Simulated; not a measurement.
**Formation energy of PaS (rocksalt structure)**

The computed numbers are results of r²SCAN, scalar-relativistic (collinear spin) in a plane-wave PAW code at 500 eV, 10×10×10 k-mesh, Gaussian smearing of 0.05 eV. The datasets are the program's generated set soft_2.

The cell was built from a prototype; rock salt is the usual structure of such lanthanide and actinide compounds.

Symmetry: Fm-3m, No. 225, cubic system. Conventional cell: a = 5.503 Å, b = 5.503 Å, c = 5.503 Å, α = 90.00°, β = 90.00°, γ = 90.00°. Pa (site symmetry m-3m) has 6 S at 2.75 Å as nearest neighbours. S (site symmetry m-3m) is surrounded by 6 Pa at 2.75 Å. (Shells end 15 % past the nearest neighbour.)

The elements were computed in their standard states with the same datasets, cutoff and functional (metals past bismuth relaxed, though not below 94.5 % of their measured volumes, the rest of the way estimated from pressure and bulk modulus). Absolute energies hang on the potentials; compare differences alone.

Energy of the relaxed cell (2 atoms, smearing extrapolated to zero): -14566.851 eV. Elements, in eV/atom: Pa -13657.573, S -905.816.

**Question.** What is the formation energy?

**Answer.** [-14566.851 − (1 × -13657.573 + 1 × -905.816)] / 2 = -1.73 eV/atom, or -167 kJ per mole of atoms.

The value is for 0 K, without zero-point energy. Uncorrected semilocal values for oxides, chalcogenides and halides often miss by tenths of an eV an atom. A negative value shows stability against the elements alone, not against other compounds or structures.

With 19 valence electrons in the calculation's cell and no magnetic order, the bands, two electrons each, can't all be full or empty: band theory demands a metal. (Only strong correlation, outside this picture, could make a Mott insulator of it.)

Spin–orbit coupling, which matters for such heavy elements, is left out. The run wasn't fully tested for a lower electronic state.

Time and hardware: 6 of the runs behind this (inputs of 2 atoms) took 16 to 68 s of wall time each (median 20 s), on 2 threads (processor not recorded). The program was a development build.
